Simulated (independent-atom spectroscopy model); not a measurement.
Model calculation of the angle-resolved photoelectron peak ratio of a uniform film on a substrate, with effective attenuation lengths from TPP-2M inelastic mean free paths (nominal band gaps) corrected for elastic scattering by the single-scattering albedo, Dirac-Hartree-Slater cross sections, magic-angle geometry in the dipole approximation. Angles are from the surface normal. Film MgF₂ (3.13 g/cm³) on Si (2.33 g/cm³), photon energy 1486.7 eV, peaks Mg 1s (film) and Si 2s (substrate).

Attenuation lengths: 0.673 nm for the film peak in the film, 3.29 nm for the substrate peak in the film and 2.75 nm in the substrate.

Problem. The model is R = R∞·[1 − exp(−d/(L_f cos θ))]/exp(−d/(L_s cos θ)), with L_f and L_s the lengths of the film and substrate peaks in the film, and R∞ = 1.777 the ratio of the two bulk signals. How thick is the film?

| emission angle (°) | film/substrate ratio |
| --- | --- |
| 0 | 3.33 |
| 10 | 3.38 |
| 20 | 3.51 |
| 30 | 3.76 |
| 40 | 4.19 |
| 45 | 4.53 |
| 50 | 4.99 |
| 55 | 5.68 |

Solution. d = 2.2 nm. At normal emission 1 − exp(−d/L_f) = 0.962 and exp(−d/L_s) = 0.513, which gives R ≈ 3.33.
